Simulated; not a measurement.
Ag:
```xyz
3
Lattice="1.4531 0.8389 7.1020 -1.4531 0.8389 7.1020 0.0000 -1.6779 7.1020" Properties=species:S:1:pos:R:3 pbc="T T T"
Ag     0.0000     0.0000     0.0000
Ag     0.0000     0.0000    16.5700
Ag     0.0000     0.0000     4.7361
```

Relaxed with r²SCAN. Special points in fractions of this cell's reciprocal vectors: Γ (0.000, 0.000, 0.000); T (0.500, 0.500, 0.500); H2 (0.824, 0.176, 0.500); H0 (0.500, -0.176, 0.176); L (0.500, 0.000, 0.000); S0 (0.338, -0.338, 0.000); S2 (0.662, 0.000, 0.338); F (0.500, 0.000, 0.500).

List the band energies nearest the Fermi level at these points for the unnamed program at the r²SCAN level (PAW).

In eV from the Fermi level; about four levels below and three above (degenerate sets whole), none deeper than 8.9 eV; points with the same levels are listed once.

```csv
k,below,above
Γ,-3.53 -3.53 -3.36 -3.35,8.20 8.22 15.88
T,-3.97 -3.97 -3.37 -3.37 -0.26,3.65 14.47 14.62
H2,-3.81 -3.48 -3.47 -3.37,3.45 3.49 3.59
L,-3.19 -3.19 -3.18 -0.01,1.32 1.33 5.05
S0,-3.82 -3.51 -3.41 -3.41,3.39 3.47 3.53
F,-3.26 -3.21 -3.18 -3.14,0.34 0.57 1.59
```

Space group R-3m (9R (Sm type)). The first step of the workflow began from a Materials Project structure, measured or hypothetical; the Crystallography Open Database copy checked does not list it. It is not the phase usual at ambient conditions (space group No. 225). The cell was relaxed with r²SCAN under the symmetry of its start; whether a distortion lowers the energy is not shown. The run is not spin-polarised. Spin–orbit coupling is left out wherever it is not named.

Potentials: the later of the program's two PAW sets.
